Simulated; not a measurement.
# What DFT gives for NiRh

```
CELL_PARAMETERS angstrom
0.00000 2.71106 2.71106
2.71106 0.00000 2.71106
2.71106 2.71106 0.00000
ATOMIC_POSITIONS crystal
Rh 0.25000 0.25000 0.25000
Ni 0.00000 0.00000 0.00000
```

The numbers come from plane-wave PAW DFT: PBE, no spin polarisation, 420 eV, 11×11×11 Γ-centred k points, gaussian occupations (width 0.0271 eV). Nothing was relaxed.

Problem. Is it stable against the elements?

Solution. 1.27 eV an atom against the elements' usual phases (free molecules for gases, crystals otherwise, with no correction for O₂ or N₂), so at this geometry it isn't bound against them. Relaxing would lower it.

Problem. Which element gives electrons and which takes them?

Solution. Bader charges in e: Ni +0.13, Rh -0.13. In the mean Ni gives up most and Rh takes most.

Problem. What does the stress say?

Solution. The pressure is -7.0 GPa (compression positive), so with the atoms held at these fractions the cell would first shrink.

Problem. What happens at the Fermi level?

Solution. It is a metal, with about 7 states/eV a cell as the mean within 0.25 eV of the Fermi level, mostly Rh d (52 %) and Ni d (43 %).

Problem. Describe some of the short contacts.

Solution. Rh–Ni at 2.35 Å: least valence density 0.54 e/Å³ and ELF 0.28 there. These are pseudo-fields; inside the PAW spheres they differ from the all-electron ones.

Origin: a known structure type with other elements, at an estimated volume, so it need not be a known compound. Caveats: no spin polarisation, so a magnetic state may lie lower.

The run behind this (2 atoms in its input) took 28 s on one thread (processor not recorded). The program was a development build.
